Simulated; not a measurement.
AlCo:
```yaml
crystal:
  lattice:
    - [2.82210, 0.00000, 0.00000]
    - [0.00000, 2.82210, 0.00000]
    - [0.00000, 0.00000, 2.82210]
  atoms:
    - { symbol: Al, position: [0.00000, 0.00000, 0.00000] }
    - { symbol: Co, position: [0.50000, 0.50000, 0.50000] }
```

Relaxed with r²SCAN. Special points in fractions of this cell's reciprocal vectors: Γ (0.000, 0.000, 0.000); X (0.000, 0.500, 0.000); M (0.500, 0.500, 0.000); R (0.500, 0.500, 0.500).

**Question.** List the band energies nearest the Fermi level at these points for the unnamed program at the r²SCAN level (PAW).

**Answer.** In eV from the Fermi level; about four levels below and three above (degenerate sets whole), none deeper than 8.9 eV; points with the same levels are listed once.

```csv
k,below,above
Γ,-3.24 -3.24 -1.14 -1.14 -1.14,6.42 6.42 6.42
X,-2.56 -2.07 -2.07 -1.02,0.24 8.65 11.17 11.17
M,-3.07 -3.07 -1.86 -1.86 -0.20,2.59 3.75 14.02
R,-4.46 -4.46 -4.46 -0.16 -0.16,2.29 2.29 2.29
```

Space group Pm-3m (CsCl type). The r²SCAN relaxation kept the symmetry of its start. The run is not spin-polarised.

Potentials: the earlier of the program's two PAW sets.
